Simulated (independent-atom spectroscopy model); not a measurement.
Electron backscattering and penetration of LaCo₄B₄

Material: LaCo₄B₄, density 7.327 g/cm³ (from a DFT-relaxed cell). Monte Carlo simulation with 6000 electron tracks, free-atom Dirac elastic cross sections and the Joy-Luo stopping power; no straggling, secondaries or channelling.

Input settings:

```yaml
task: "sem"
elements: ["La", "Co", "B"]
counts: [1, 4, 4]
density: 7.327   # g/cm^3
beam_energy: [3, 10, 25]   # keV
tilt: 70   # deg
```

Beam tilt 70° from the normal.

```tsv
beam (keV)	backscatter coefficient	mean exit energy / beam energy	depth holding 99 % of tracks (nm)	median deposition depth (nm)	radius holding 90 % of exits (nm)
3	0.56	0.77	53	12	33
10	0.58	0.81	360	85	220
25	0.60	0.83	1600	410	940
```

Run: 0.89 s of CPU time on 1 thread of Intel(R) Xeon(R) Processor @ 2.60GHz (shared host), peak memory 0.87 GiB.
